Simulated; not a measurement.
What DFT gives for CaTiO3

```xyz
10
Lattice="5.3453 0.0000 0.0000 2.6726 -2.7049 -3.8078 2.6726 2.7049 -3.8078" Properties=species:S:1:pos:R:3 pbc="T T T"
Ca    2.6726    0.0000   -3.8078
Ca    2.6726    0.0000    0.0000
Ti    5.3453    0.0000   -5.7118
Ti    5.3453    0.0000   -1.9039
O     0.0000    0.0000    0.0000
O     5.3453    0.0000   -3.8078
O     1.3363    1.3525   -1.9039
O     4.0090   -1.3525   -1.9039
O     1.3363   -1.3525   -1.9039
O     4.0090    1.3525   -1.9039
```

Level: r2SCAN, no spin polarisation; 500 eV; 6×6×6 Γ-centred mesh; fermi-dirac occupations (width 0.1 eV); the program, fixed geometry.

(1) What is the character of the valence top and the conduction bottom?

(2) What is the formation energy?

(3) Is the cell too large or too small?

(4) Which element gives electrons and which takes them?

(5) Metal or insulator? Give the gap.

(6) Describe some of the short contacts.

Origin: a database entry at a rescaled volume.

## Answers

(1) Within 0.7 eV of the edges, the states project mainly on O p (97 %) below the gap and on Ti d (92 %) above it.

(2) -3.37 eV an atom against the elements' usual phases (free molecules for gases, crystals otherwise, with no correction for O₂ or N₂), so it is bound against them; other compounds may still compete. Relaxing would lower it.

(3) The pressure is 7.9 GPa (compression positive), so with the atoms held at these fractions the cell would first expand. The principal stresses 6.7, 7.6, 9.4 GPa differ, so its shape would change too.

(4) Bader charges in e: Ca +1.64, Ti +2.35, O -1.33. In the mean Ti gives up most and O takes most.

(5) The gap is 2.37 eV, direct at the points sampled. A semilocal functional usually gives too small a gap.

(6) Ti–O at 1.90 Å: least valence density 0.80 e/Å³ and ELF 0.21 there. Ca–O at 2.67 Å: least valence density 0.13 e/Å³ and ELF 0.05 there, a closed-shell (ionic or weak) contact. Both are smooth PAW fields, read partly inside the augmentation spheres.

Cost: the run behind this (10 atoms in its input) took 2.4 min (wall time) on one thread (processor not recorded). The program was a development build.
